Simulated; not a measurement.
Relaxed-ion elastic tensor of MgF2 (rutile, P4_2/mnm) in GPa (Voigt order), DFT-LDA with PAW potentials; density 3.31 g/cm³, 10.42 Å³ per atom.

```
 148   106  72.5   0.0   0.0   0.0
 106   148  72.5   0.0   0.0   0.0
72.5  72.5   215   0.0   0.0   0.0
 0.0   0.0   0.0  55.5   0.0   0.0
 0.0   0.0   0.0   0.0  55.5   0.0
 0.0   0.0   0.0   0.0   0.0   107
```

**Question.** Is the crystal mechanically stable?

**Answer.** Yes: the smallest eigenvalue of C is 42.3 GPa.

**Question.** Work out the Voigt, Reuss and Hill averages.

**Answer.** K_V = 113, K_R = 112, K_H = 112; G_V = 61.0, G_R = 46.3, G_H = 53.6 GPa.

**Question.** Give Young's modulus, Poisson's ratio, Pugh's ratio and the universal anisotropy index.

**Answer.** E = 9KG/(3K + G) = 139 GPa; ν = 0.29; K/G = 2.09 (ductile by the Pugh limit of 1.75); A_U = 5G_V/G_R + K_V/K_R − 6 = 1.59.

**Question.** Estimate the sound speeds and the Debye temperature.

**Answer.** v_l = √((K + 4G/3)/ρ) = 7450 m/s, v_t = √(G/ρ) = 4020 m/s, mean 4490 m/s; Θ = (h/k)(3n/4πV)^(1/3) v_m = 612 K.

The LDA relaxation kept the symmetry of its start; phonons on a q-mesh show no instability.

Potentials: the later of the program's two PAW sets.
